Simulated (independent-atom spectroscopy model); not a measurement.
Model calculation of the refractive index n = 1 − δ + i β from Henke atomic scattering factors, independent atoms; the tables cover 30 eV to 30 keV.

The intended calculation: KPO₃, density 2.441 g/cm³, photon energy 5414.7 eV.

Q: This was typed. What does the program do?

```yaml
formula: KPO3
density: -2.441   # g/cm3
photon_energy: 5414.7   # eV
```

A: It refuses the input: density must be positive. The density has a minus sign. The sound input gives δ = 1.722e-05 and β = 9.806e-07.
